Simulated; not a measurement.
# CsNbNiO2F4: field gradients at two levels of theory

Cell: a computed structure from the Materials Project (it need not be an observed phase), taken as it stands.

```
Cs Nb Ni O F
1.0
     5.21321   -5.29400    0.00000
     5.21321    5.29400    0.00000
    -5.18004    0.00000    5.26092
Cs Nb Ni O F
2 2 2 4 8
Direct
  0.62600 0.37400 0.50000
  0.36390 0.63610 0.00000
  0.48385 0.00059 0.75931
  0.99941 0.51615 0.24069
  0.99892 0.00002 0.74832
  0.99998 0.00108 0.25168
  0.93474 0.69260 0.13364
  0.30740 0.06526 0.86636
  0.70737 0.29263 0.00000
  0.31587 0.68413 0.50000
  0.93021 0.67042 0.50210
  0.92746 0.07254 0.50000
  0.67374 0.92149 0.99987
  0.32958 0.06979 0.49790
  0.07928 0.32136 0.39230
  0.67864 0.92072 0.60770
  0.06515 0.93485 0.00000
  0.07851 0.32626 0.00013
```

Atom numbers follow the list; atoms alike are taken as one site, whose name carries the number of the first.

First run. The numbers come from a DFT calculation (PBE, plane waves and PAW, scalar-relativistic, collinear spin, 420 eV cutoff, Γ-centred 4×4×5 k-points, Fermi–Dirac smearing 0.02 eV). Start moments as typed (μB): 0 0 0 0 2 -2 0 0 0 0 0 0 0 0 0 0 0 0 by atom.

| site | atom | V_zz (10²¹ V/m²) | η | m (μB) |
| --- | --- | --- | --- | --- |
| Cs1 | 1 | 2.27 | 0.03 | 0.00 |
| Cs2 | 2 | 2.05 | 0.34 | 0.00 |
| Nb | 3 | 13.92 | 0.60 | 0.00 |
| Ni | 5 | 5.35 | 0.16 | 1.59 |
| O7 | 7 | -2.82 | 0.80 | -0.04 |
| O9 | 9 | 1.12 | 0.37 | 0.00 |
| O10 | 10 | 1.29 | 0.87 | 0.00 |
| F11 | 11 | 7.45 | 0.49 | 0.03 |
| F12 | 12 | 10.91 | 0.46 | 0.00 |
| F13 | 13 | 8.09 | 0.40 | -0.04 |
| F15 | 15 | 7.96 | 0.33 | -0.04 |
| F17 | 17 | 11.64 | 0.37 | 0.00 |

Second run. The same atoms and settings, except that the functional is r2SCAN and the cutoff is 500 eV.

Problem. What does the second run give?

Solution. 

| site | atom | V_zz | η | change of V_zz | m (μB) |
| --- | --- | --- | --- | --- | --- |
| Cs1 | 1 | 2.26 | 0.01 | -0.01 | 0.00 |
| Cs2 | 2 | 2.17 | 0.33 | +0.12 | 0.00 |
| Nb | 3 | 13.70 | 0.62 | -0.22 | 0.00 |
| Ni | 5 | 5.35 | 0.02 | 0.00 | 1.69 |
| O7 | 7 | -2.55 | 0.83 | +0.27 | -0.03 |
| O9 | 9 | 1.19 | 0.32 | +0.07 | 0.00 |
| O10 | 10 | 1.40 | 0.79 | +0.11 | 0.00 |
| F11 | 11 | 7.10 | 0.46 | -0.35 | 0.03 |
| F12 | 12 | 9.40 | 0.46 | -1.51 | 0.00 |
| F13 | 13 | 7.64 | 0.38 | -0.45 | -0.03 |
| F15 | 15 | 7.27 | 0.33 | -0.69 | -0.03 |
| F17 | 17 | 9.91 | 0.38 | -1.73 | 0.00 |

The largest change of V_zz is on F17, from 11.64 to 9.91. In per cent, |V_zz| changes by 0 to +6 on Cs, -2 on Nb, 0 on Ni, -10 to +9 on O, -15 to -5 on F (all sites that start above 0.5).

Without spin–orbit coupling (the program notes it for Cs and Nb) the gradients can shift by some per cent, and by up to a factor of two, as the program warns. With these PAW files V_zz is typically within 2 to 3 % of all-electron values, but misses above 10 % occur on Ni. The magnetic order is the one that the run reached from its start moments, not necessarily the measured one.
For the first run: The largest force is 0.6 eV/Å, so the atoms aren't at the calculated equilibrium and relaxing them would move these values.
For the second run: The largest force is 1.0 eV/Å, so the atoms aren't at the calculated equilibrium and relaxing them would move these values. The program didn't check the stability of this electronic state in full, so a lower one may lie near.

Cost: of two timed runs behind this (inputs of 18 atoms), the shorter took 6.1 min of wall time and the longer 11 min, on 2 threads of Arm Neoverse V2. Launch command: `dft run input.yaml --threads 2 --pin off --max-ram 5120MiB --backend cpu --events-out ev --progress --plain --runs-dir out`. The hosts were shared, and the program was a development build.
